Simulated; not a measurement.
A starting guess for SnGe:

```
CELL_PARAMETERS angstrom
      0.00000     2.92295     2.92295
      2.92295     0.00000     2.92295
      2.92295     2.92295     0.00000
ATOMIC_POSITIONS crystal
  Ge 0.00000 0.00000 0.00000
  Sn 0.50000 0.50000 0.50000
```

What pressure does plane-wave PAW PBE find here?

-1.2 GPa.

Cell and atoms are relaxed under the start's symmetry. What changes?

The volume shrinks by 2.3 % and the energy changes by -2 meV/atom; space group Fm-3m. Structure at the end of this first relaxation, on a coarse k-mesh:
```
CELL_PARAMETERS angstrom
      0.00000     2.90022     2.90022
      2.90022     0.00000     2.90022
      2.90022     2.90022     0.00000
ATOMIC_POSITIONS crystal
  Ge 0.00000 0.00000 0.00000
  Sn 0.50000 0.50000 0.50000
```

The cell is a constructed one: a structure type filled with these elements; neither database checked (COD, Materials Project) lists it. Its standing as an ambient phase is unchecked. The PBE relaxation kept the symmetry of its start; its stability against distortions is not shown here. Scalar-relativistic: spin–orbit coupling is off unless named, which matters more the heavier the elements.

Potentials: the later of the program's two PAW sets.
